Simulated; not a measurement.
SnC (CsCl type), relaxed with PBE (plane waves, PAW): a = b = c = 3.1039 Å, α = β = γ = 90.00°.

- ΔH_f (eV/atom) = 2.10
- B₀ by P(V) fit (GPa) = 92.2

Q: The same phase is relaxed and computed with PBEsol in the same code. What are the cell and these values now?

A: a = b = c = 3.0565 Å, α = β = γ = 90.00°.

ΔH_f (eV/atom): 2.03
B₀ by P(V) fit (GPa): 107

Constructed cells (a structure type filled with these elements, in neither database checked): SnC, CsCl type. Unstable at this level: SnC, CsCl type with PBEsol. All cells were relaxed under the symmetry of their starts (and spin orders); stability against distortions was not tested throughout. Scalar-relativistic: spin–orbit coupling is off unless named, which matters more the heavier the elements.

Potentials: the earlier of the program's two PAW sets. The files were generated under PBE; for other functionals the program regenerates the frozen cores, and for LDA and PBEsol the local potential too.

The program is a plane-wave DFT code.

Formation energies count from the lowest solids of the elements computed at the same level, not from gases.
